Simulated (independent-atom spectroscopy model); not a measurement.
# MgFeAs₂O₇: neutron scattering length density

Material: MgFeAs₂O₇, density 4.111 g/cm³ (from a DFT-relaxed cell). Calculated from tabulated bound coherent scattering lengths (real part) and cross sections, with absorption scaled as 1/v; nuclear scattering only.

Wavelength 1.798 Å.

```
Scattering length density                                : 4.97 × 10⁻⁶ Å⁻²
Critical q                                               : 0.0158 Å⁻¹
Absorption coefficient                                   : 0.0841 cm⁻¹
Incoherent coefficient                                   : 0.00434 cm⁻¹
N × coherent cross section (no crystal structure)        : 0.401 cm⁻¹
1/e length, absorption and incoherent                    : 113 mm
X-ray scattering length density at Cu Kα (rₑNΣf₁, Henke) : 32.1 × 10⁻⁶ Å⁻²
```
